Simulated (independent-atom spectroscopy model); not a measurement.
Simulated ion backscattering from a thin film (Rutherford cross sections with L'Ecuyer screening, mean atomic weights, no energy loss or resonances); ideal resolution, and atoms about as light as the ion give no peak. Conditions: 2 MeV ⁴He ions, scattering angle 150°.

Q: Which composition gives this spectrum?

```
energy (keV)  relative intensity
        1756                39.7
        1799                57.5
        1853               100.0
```

In this model the signal per atom, relative to the largest, is 0.397 for the peak at 1756, 0.575 for the peak at 1799, 1.00 for the peak at 1853.

A. Pr₅In₄Pt₂
B. PrInPt
C. PrIn₂Pt₂
D. PrInPt₄

A: B. Assignments: 1756 In, 1799 Pr, 1853 Pt. Intensity over signal per atom gives In 39.7/0.397 ≈ 100, Pr 57.5/0.575 ≈ 100, Pt 100.0/1.00 ≈ 100, in the ratio 1 : 1 : 1.
